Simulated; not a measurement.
The cell whose phonons are given is a generated cell of Pt: the first start was made by placing the elements on the sites of a structure type, and the end was not matched to a known phase here, so it may be hypothetical. Known forms of Pt include space group No. 225.

Phonons of a relaxed structure of Pt by density-functional perturbation theory (low response-accuracy setting, no LO–TO term) at Γ and zone-boundary points with q components 0 or ½ of the primitive reciprocal vectors. Method: PBEsol (plane waves to 420 eV, PAW, scalar-relativistic). Γ-centred k-mesh 16×16×4, Fermi–Dirac smearing 0.05 eV. The values are rounded to 5 cm⁻¹; in metals and narrow-gap cells they move by 10 % and more with mesh and smearing.

```xyz
4
Lattice="2.7515 0.0000 0.0000 -1.3758 2.3829 0.0000 0.0000 0.0000 9.1979" Properties=species:S:1:pos:R:3 pbc="T T T"
Pt     0.0000     0.0000     0.0000
Pt     0.0000     0.0000     4.5989
Pt     0.0000     1.5886     2.2995
Pt     1.3758     0.7943     6.8984
```

Space group P6₃/mmc (No. 194), AFLOW prototype A_hP4_194_ac (A3', as in La).

```json
[
 {"q": "Γ", "wavenumbers (cm⁻¹; i marks imaginary)": "0 (×3), 25 (×2), 55 (×2), 65 (×2), 130, 135, 190"},
 {"q": "M (½, 0, 0)", "wavenumbers (cm⁻¹; i marks imaginary)": "90, 95, 105 (×2), 110, 115, 125, 135, 175 (×2), 195 (×2)"},
 {"q": "A (0, 0, ½)", "wavenumbers (cm⁻¹; i marks imaginary)": "20 (×4), 60 (×4), 70 (×2), 175 (×2)"},
 {"q": "L (½, 0, ½)", "wavenumbers (cm⁻¹; i marks imaginary)": "95 (×2), 100 (×2), 120 (×2), 125 (×2), 180 (×2), 190 (×2)"}
]
```

No instability shows at these points (nothing beyond 15i cm⁻¹, the threshold used here). Other wavevectors were not sampled, so this does not prove stability.

No spin polarisation in the result.
